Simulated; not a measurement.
Ru (fcc (Cu type), Fm-3m) under volume change, LDA in a plane-wave PAW code, scaled uniformly.

```
V (Å³/atom)  E − E(relaxed) (meV/atom)  P (GPa)
-----------  -------------------------  -------
11.957                             [?]      [?]
12.351                            60.0    25.86
12.745                            14.1    11.82
13.140                             0.0     0.00
13.534                            12.6    -9.94
13.928                            47.6   -18.29
14.322                             [?]      [?]
```

Problem. Complete the blanks.

Solution. 
- 11.957, E − E(relaxed) (meV/atom): 143.5
- 11.957, P (GPa): 42.52
- 14.322, E − E(relaxed) (meV/atom): 101.5
- 14.322, P (GPa): -25.28

Problem. What does a third-order Birch–Murnaghan fit give for V₀, B₀ and B′?

Solution. V₀ = 13.14 Å³/atom, B₀ = 360 GPa, B′ = 4.8.

The workflow started from an entry of the Crystallography Open Database (COD), which files this formula under 2 space groups. It is not the phase usual at ambient conditions (space group No. 194). Symmetry was held in the LDA relaxation; its stability against distortions is not shown here. No spin polarisation was allowed.

Potentials: the later of the program's two PAW sets.
